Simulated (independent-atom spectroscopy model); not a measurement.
Y₃Ni₇B₂: photoelectron survey

Material: Y₃Ni₇B₂, density 7.291 g/cm³ (from a DFT-relaxed cell). Simulated survey. Each area is atoms × Dirac-Hartree-Slater cross section × dipole angular factor (unpolarised light) × TPP-2M mean free path, with flat transmission and tabulated elemental binding energies, so there are no chemical shifts. The TPP-2M gap parameter is set to 0, which shortens the paths if the solid is an insulator. At this photon energy non-dipole terms are ignored and TPP-2M is extrapolated. Listed are full shells bound by more than 14 eV, with kinetic energy above 150 eV and area above 1 % of the strongest (a doublet is listed only if both partners pass the cuts on binding and kinetic energy, and then whole if its stronger partner passes 1 %); Auger lines and the 2s levels of N, O and F are left out, and shallow levels are bands in real solids.

Input settings:

```yaml
task: "xps"
elements: ["Y", "Ni", "B"]
counts: [3, 7, 2]
density: 7.291   # g/cm^3
photon_energy: 2984.3   # eV
source_analyser_angle: 90   # deg
valence_electrons: 85
tpp_gap_parameter: 0.0   # eV
```

Conditions: photon energy 2984.3 eV, 90° between source and analyser.

```
binding energy (eV)  assignment  relative intensity
               23.1     Y 4p3/2                 3.5
               24.4     Y 4p1/2                 1.9
               43.8        Y 4s                 2.8
               66.2    Ni 3p3/2                14.6
               68.0    Ni 3p1/2                 7.7
              110.8       Ni 3s                16.0
              155.8     Y 3d5/2                 8.5
              157.7     Y 3d3/2                 5.9
              188.0        B 1s                 1.2
              298.8     Y 3p3/2                26.3
              310.6     Y 3p1/2                13.9
              392.0        Y 3s                16.1
              852.7    Ni 2p3/2               100.0
              870.0    Ni 2p1/2                52.2
             1008.6       Ni 2s                78.2
             2080.0     Y 2p3/2                92.5
             2156.0     Y 2p1/2                45.9
             2373.0        Y 2s                27.2
```

Task: How do the shares of the listed intensity compare with the atomic fractions?

Result: Ni: 52.2 % of the intensity, 58.3 % of the atoms; Y: 47.5 % of the intensity, 25.0 % of the atoms; B: 0.2 % of the intensity, 16.7 % of the atoms. Subshell cross sections and mean free paths differ from peak to peak.
